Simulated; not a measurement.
Input file for the program:

Input:
```yaml
crystal:
  lattice:
    - [-2.9159, 2.9159, 1.59095]
    - [2.9159, -2.9159, 1.59095]
    - [2.9159, 2.9159, -1.59095]
  atoms:
    - { symbol: Sn, position: [0.75, 0.25, 0.5] }
    - { symbol: Sn, position: [0.0, 0.0, 0.0] }
kpoints:
  mp_grid: { grid: [12, 12, 12] }
basis: { xc_grid: 2 }
hamiltonian:
  xc: pbesol
  pseudopotentials: { paw: { folder: ./paw }, kind: paw }
scf:
  occupations: { method: gaussian, width: 0.1 }
relax:
  f_tol: 0.02
  max_steps: 150
  cell: {}
output: { eigenvalues: true }
```

Output (shortened):

```
Pseudopotential: Sn, paw, valence charge 14
Functional definition: PBEsol
Crystal: 2 atoms, lattice volume = 54.108 Å³
Basis set: ecut = 420 eV, 1061 PW (Γ), exchange–correlation on 60×60×60 points (8 copies of the dense FFT grid, shifted against one another)
Bands: 18, of which v1, the nominal top of the filled ones, is band 14 counted from 1 (13 counted from 0)
Symmetry: 16 space group operations
Space group: I41/amd (ITA 141), of the structure as read, at distance tolerance 3.8e-5 Å
k-points: 163 of 1728
SCF iter   1: F=—  HF=-11899.738212 eV  |F-HF|=—  |Δ(HF+E_count)|=         —  Δρ=1.47e-2  dr2=1.12e-1  ethr=3.10e-3  ⟨swp⟩=6.0  Hψ=15365  notcnv=0
preconditioner: auto → Kerker (q_TF=auto, 2.445 Å⁻¹)
SCF iter   2: F=—  HF=-11899.713882 eV  |F-HF|=—  |Δ(HF+E_count)|=   2.43e-2  Δρ=9.29e-3  dr2=4.19e-2  ethr=4.01e-4  ⟨swp⟩=2.0  Hψ=4879  notcnv=0  defer=22
SCF iter   3: F=—  HF=-11899.707083 eV  |F-HF|=—  |Δ(HF+E_count)|=   6.80e-3  Δρ=1.69e-3  dr2=1.23e-3  ethr=1.50e-4  ⟨swp⟩=2.0  Hψ=5198  notcnv=0  defer=22
SCF iter   4: F=—  HF=-11899.706997 eV  |F-HF|=—  |Δ(HF+E_count)|=   8.55e-5  Δρ=1.56e-4  dr2=7.98e-6  ethr=4.39e-6  ⟨swp⟩=1.0  Hψ=2985  notcnv=0  defer=22
SCF iter   5: F=—  HF=-11899.707016 eV  |F-HF|=—  |Δ(HF+E_count)|=   1.87e-5  Δρ=4.62e-5  dr2=1.45e-6  ethr=2.85e-8  ⟨swp⟩=2.0  Hψ=5210  notcnv=0  defer=22
SCF iter   6: F=-11899.707015 eV  HF=-11899.707015 eV  |F-HF|=1.66e-8  |Δ(HF+E_count)|=   6.40e-7  Δρ=9.03e-6  dr2=6.95e-8  ethr=3.57e-10  ⟨swp⟩=5.7  Hψ=16599  notcnv=0
SCF 1 converged in 6 iterations: F = -11899.707015 eV  dr2 = 6.95e-8
relax step   1: F+E_penalty+E_count = -11899.70701536 eV  Δ(F+E_penalty+E_count) = +0.000e0 eV  max|allowed force component| = 3.469e-18 eV/Å  Δτ_max = 0.0000 Å  P = -0.382 GPa  Ω = 54.108 Å³  (6 SCF iters, dr2 threshold 1.00e-7 eV, accepted)
Crystal: 2 atoms, lattice volume = 53.567 Å³
iter 1 solved again at ethr=7.70e-8 eV; its pass at ethr=3.10e-3 eV (dr2=2.16e-5 eV) is discarded
SCF iter   1: F=—  HF=-11899.707625 eV  |F-HF|=—  |Δ(HF+E_count)|=         —  Δρ=2.32e-4  dr2=2.79e-5  ethr=7.70e-8  ⟨swp⟩=3.0  Hψ=20093  notcnv=0
preconditioner: auto → Kerker (q_TF=auto, 2.449 Å⁻¹)
SCF iter   2: F=—  HF=-11899.707633 eV  |F-HF|=—  |Δ(HF+E_count)|=   8.91e-6  Δρ=1.51e-4  dr2=1.18e-5  ethr=7.70e-8  ⟨swp⟩=1.0  Hψ=2934  notcnv=0
SCF iter   3: F=—  HF=-11899.707633 eV  |F-HF|=—  |Δ(HF+E_count)|=   8.14e-9  Δρ=2.73e-5  dr2=4.80e-7  ethr=4.20e-8  ⟨swp⟩=1.1  Hψ=3011  notcnv=0
SCF iter   4: F=-11899.707633 eV  HF=-11899.707633 eV  |F-HF|=6.17e-9  |Δ(HF+E_count)|=   1.34e-8  Δρ=8.08e-6  dr2=4.71e-8  ethr=7.14e-10  ⟨swp⟩=6.5  Hψ=13254  notcnv=0
SCF 2 converged in 4 iterations: F = -11899.707633 eV  dr2 = 4.71e-8
relax step   2: F+E_penalty+E_count = -11899.70763346 eV  Δ(F+E_penalty+E_count) = -6.181e-4 eV  max|allowed force component| = 3.469e-18 eV/Å  Δτ_max = 0.0000 Å  P = +0.163 GPa  Ω = 53.567 Å³  energy of the carried Pulay correction = +3.024e-5 eV  (4 SCF …
Crystal: 2 atoms, lattice volume = 53.704 Å³
iter 1 solved again at ethr=1.11e-8 eV; its pass at ethr=3.10e-3 eV (dr2=3.12e-6 eV) is discarded
SCF iter   1: F=—  HF=-11899.707716 eV  |F-HF|=—  |Δ(HF+E_count)|=         —  Δρ=7.24e-5  dr2=2.67e-6  ethr=1.11e-8  ⟨swp⟩=3.0  Hψ=19623  notcnv=0
preconditioner: auto → Kerker (q_TF=auto, 2.448 Å⁻¹)
SCF iter   2: F=—  HF=-11899.707725 eV  |F-HF|=—  |Δ(HF+E_count)|=   8.76e-6  Δρ=4.67e-5  dr2=1.08e-6  ethr=9.53e-9  ⟨swp⟩=1.0  Hψ=2934  notcnv=0
SCF iter   3: F=-11899.707725 eV  HF=-11899.707725 eV  |F-HF|=7.31e-9  |Δ(HF+E_count)|=   8.37e-8  Δρ=6.71e-6  dr2=2.42e-8  ethr=4.05e-10  ⟨swp⟩=4.2  Hψ=13109  notcnv=0
SCF 3 converged in 3 iterations: F = -11899.707725 eV  dr2 = 2.42e-8
relax step   3: F+E_penalty+E_count = -11899.70772487 eV  Δ(F+E_penalty+E_count) = -9.141e-5 eV  max|allowed force component| = 6.939e-18 eV/Å  Δτ_max = 0.0000 Å  P = +0.014 GPa  Ω = 53.704 Å³  energy of the carried Pulay correction = +2.267e-5 eV  (3 SCF …
Crystal: 2 atoms, lattice volume = 53.704 Å³
iter 1 solved again at ethr=3.44e-7 eV; its pass at ethr=3.10e-3 eV (dr2=9.63e-5 eV) is discarded
SCF iter   1: F=—  HF=-11899.707694 eV  |F-HF|=—  |Δ(HF+E_count)|=         —  Δρ=8.08e-6  dr2=2.52e-8  ethr=3.44e-7  ⟨swp⟩=3.2  Hψ=23084  notcnv=0
preconditioner: auto → Kerker (q_TF=auto, 2.448 Å⁻¹)
SCF iter   2: F=—  HF=-11899.707702 eV  |F-HF|=—  |Δ(HF+E_count)|=   8.20e-6  Δρ=5.37e-6  dr2=1.13e-8  ethr=9.00e-11  ⟨swp⟩=3.2  Hψ=6673  notcnv=0
SCF iter   3: F=—  HF=-11899.707702 eV  |F-HF|=—  |Δ(HF+E_count)|=   3.16e-9  Δρ=3.65e-6  dr2=4.25e-9  ethr=4.04e-11  ⟨swp⟩=2.0  Hψ=5220  notcnv=0
SCF iter   4: F=—  HF=-11899.707702 eV  |F-HF|=—  |Δ(HF+E_count)|=   2.64e-9  Δρ=2.26e-6  dr2=1.80e-9  ethr=1.52e-11  ⟨swp⟩=2.0  Hψ=4576  notcnv=0
SCF iter   5: F=—  HF=-11899.707702 eV  |F-HF|=—  |Δ(HF+E_count)|=   1.59e-9  Δρ=4.30e-7  dr2=5.00e-11  ethr=6.41e-12  ⟨swp⟩=2.0  Hψ=5222  notcnv=0
SCF iter   6: F=—  HF=-11899.707702 eV  |F-HF|=—  |Δ(HF+E_count)|=  1.64e-11  Δρ=3.09e-7  dr2=2.55e-11  ethr=1.00e-12  ⟨swp⟩=5.8  Hψ=11418  notcnv=0
SCF iter   7: F=-11899.707702 eV  HF=-11899.707702 eV  |F-HF|=1.82e-12  |Δ(HF+E_count)|=  2.36e-11  Δρ=1.21e-7  dr2=3.82e-12  ethr=1.00e-12  ⟨swp⟩=5.3  Hψ=12234  notcnv=0
SCF 4 converged in 7 iterations: F = -11899.707702 eV  dr2 = 3.82e-12
relax step   4: F+E_penalty+E_count = -11899.70770227 eV  Δ(F+E_penalty+E_count) = +2.259e-5 eV  max|allowed force component| = 1.735e-17 eV/Å  Δτ_max = 0.0000 Å  P = +0.014 GPa  Ω = 53.704 Å³  stress off target by 3.61e-2 GPa  SCF on the basis re-selected at …
basis re-selected at this cell: Δ(F+E_penalty+E_count) = +2.259e-5 eV, ΔP =  0.000 GPa vs the last step
the relaxation is at rest under the 16 symmetry operations that the run kept from its start: a minimum is not shown …
SCF converged after 7 iterations
Free energy (F): -11899.707702 eV
Harris-Foulkes:  -11899.707702 eV  (|F-HF|=1.82e-12)
Internal energy: -11899.702807 eV  (E = F + TS)
E sigma→0 (E₀):  -11899.705255 eV
Entropy (-TS):   -0.004895 eV (-2.448 meV/atom)
Fermi energy:    10.795236 eV
--- Per-component energies (eV) ---
  E_band       = -161.067309
  E_kinetic    = 336.250518
  E_local      = -2007.097298  (includes V_loc(G=0)·N_el)
  E_nonlocal   = 293.810004
  E_hartree    = 1011.899210
  E_xc         = -249.887169
  E_vxc        = -161.399457  (∫ρ·V_xc dr)
  E_paw        = -8591.344223  (= ΣΔE_a)
  E_vpaw       = -646.429979  (= ΣTr[D̂ρ^β])
  E_aug_tail   = 0.000584  (compensation charges beyond the density's cutoff)
  E_ewald      = -2693.904111
  E_core_change = 0.569679  (= ΣΔE_core)
  E_smearing   = -0.004895  (= −TS)
  E_closure    =  0.000000  (closes the sum)
  Σ components = -11899.707702   (vs F -11899.707702, Δ=0.00e0)
  [band-id]    e_kinetic+e_local+e_nonlocal+2·e_hartree+e_vxc+e_vpaw+e_augmentation_tail = -161.067209   (vs E_band -161.067309, Δ=9.93e-5)
--- Forces (eV/Å), atoms counted from 1 ---
  atom   1  Sn     0.00000000     0.00000000     0.00000000
  atom   2  Sn     0.00000000     0.00000000     0.00000000
  max |Σ_I F_I| component: 6.94e-18 eV/Å
--- Stress (GPa, compression-positive) ---
        0.036098       0.000000       0.000000
        0.000000       0.036098       0.000000
        0.000000       0.000000      -0.029453
  P = ⅓ Tr σ = 0.0142 GPa (0.142 kbar)
--- Band table (eV; the first three rows and the last of 163) ---
  k-point 0: bands = ["-10.7878", "-10.7016", "-10.6581", "-10.6457", "-10.4864", "-10.4864", "-10.4754", "-10.4754", "-10.3877", "-10.2755", "-0.4248", "7.1455", "8.7841", "8.7841", "13.7250", "17.0448", "17.0448", "17.7587"]
  k-point 1: bands = ["-10.7818", "-10.7026", "-10.6531", "-10.6494", "-10.4892", "-10.4831", "-10.4738", "-10.4732", "-10.3913", "-10.2817", "-0.3618", "6.5868", "8.8594", "9.2188", "14.0212", "16.4469", "16.6784", "17.7631"]
  k-point 2: bands = ["-10.7642", "-10.7052", "-10.6593", "-10.6382", "-10.4982", "-10.4748", "-10.4700", "-10.4668", "-10.4016", "-10.2990", "-0.1727", "5.5846", "9.0843", "9.8837", "14.8745", "15.4050", "15.8550", "17.5365"]
  k-point 162: bands = ["-10.7145", "-10.7145", "-10.5142", "-10.5142", "-10.5014", "-10.5014", "-10.4833", "-10.4833", "-10.4707", "-10.4707", "3.1978", "3.1978", "5.9207", "5.9207", "15.9244", "15.9244", "20.2390", "20.2390"]
--- Relaxed structure (3 steps of the walk, 3 accepted, 1 SCFs on fresh bases) ---
  F+E_penalty+E_count = -11899.70770227 eV   max|allowed force component| = 1.735e-17 eV/Å   (the final SCF, on the basis selected at the relaxed cell)
  cell:  # Å, volume = 53.7043 Å³
    - [-2.913162718589123, 2.913162718589123, 1.5820488634253285]
    - [2.913162718589123, -2.913162718589123, 1.5820488634253285]
    - [2.913162718589123, 2.913162718589123, -1.5820488634253285]
  atoms:
    - { symbol: Sn, position: [0.75, 0.25000000000000006, 0.5] }
    - { symbol: Sn, position: [0.0, 0.0, 0.0] }
```

Cost: around 29 core-seconds (rough) on shared cores.

Space group I4_1/amd (β-Sn type). The cell was relaxed with PBEsol under the symmetry of its start. Spin–orbit coupling is left out wherever it is not named.

Potentials: the earlier of the program's two PAW sets. The files were generated under PBE; for other functionals the program regenerates the frozen cores, and for LDA and PBEsol the local potential too.

The program is a plane-wave DFT code.
